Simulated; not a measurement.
Co3S4:
```xyz
14
Lattice="0.0000 4.7221 4.7221 4.7221 0.0000 4.7221 4.7221 4.7221 0.0000" Properties=species:S:1:pos:R:3 pbc="T T T"
Co     3.5416     5.9027     5.9027
Co     3.5416     3.5416     3.5416
Co     5.9027     5.9027     3.5416
Co     5.9027     3.5416     5.9027
Co     7.0832     7.0832     7.0832
Co     0.0000     0.0000     0.0000
S      3.4300     3.4300     1.2921
S      3.6532     5.7911     3.6532
S      1.2921     3.4300     3.4300
S      5.7911     5.7911     5.7911
S      3.4300     1.2921     3.4300
S      3.6532     3.6532     5.7911
S      1.2921     1.2921     1.2921
S      5.7911     3.6532     3.6532
```
The run started spin-polarised and ended antiferromagnetic, with opposite moments on the two tetrahedral Co atoms.

Relaxed with r²SCAN. Special points in fractions of this cell's reciprocal vectors: Γ (0.000, 0.000, 0.000); X (0.500, 0.000, 0.500); U (0.625, 0.250, 0.625); K (0.375, 0.375, 0.750); L (0.500, 0.500, 0.500); W (0.500, 0.250, 0.750).

Problem. List the band energies nearest the valence-band maximum at these points for r²SCAN in a plane-wave PAW code.

Solution. In eV from the valence-band maximum; about four levels below and three above (degenerate sets whole), none deeper than 8.9 eV; points with the same levels are listed once.

| k | below | above |
|---|---|---|
| Γ ↑ | -1.03 -1.03 -1.03 -0.60 -0.60 -0.60 | 1.39 1.39 1.39 |
| X ↑ | -0.75 -0.75 -0.28 -0.20 -0.20 | 0.48 0.48 0.54 |
| U ↑ | -0.50 -0.45 -0.22 -0.20 | 0.55 0.68 0.81 |
| L ↑ | -0.69 -0.69 -0.64 0.00 0.00 | 0.86 0.86 1.07 |
| W ↑ | -0.66 -0.50 -0.33 -0.08 | 0.54 0.79 0.80 |

Space group Fd-3m. The first step of the workflow began from a Materials Project structure, measured or hypothetical; the Crystallography Open Database files this formula in space group No. 227, but the cells were not matched. Its standing as an ambient phase is unchecked. The cell was relaxed with r²SCAN under the symmetry of its start, as lowered by the spin order; whether a distortion lowers the energy is not shown. The final state is antiferromagnetic, chosen from 2 collinear starts compared on coarse meshes (ties went to the first, and starts can fall back to one state), not a proven ground state. Other orbital occupations within this spin state were not tried. No Hubbard U is applied. Point labels and valley counts follow the cell and symmetry of the run, lower than the named group.

Potentials: the earlier of the program's two PAW sets. The files were generated under PBE; for other functionals the program regenerates the frozen cores, and for LDA and PBEsol the local potential too.
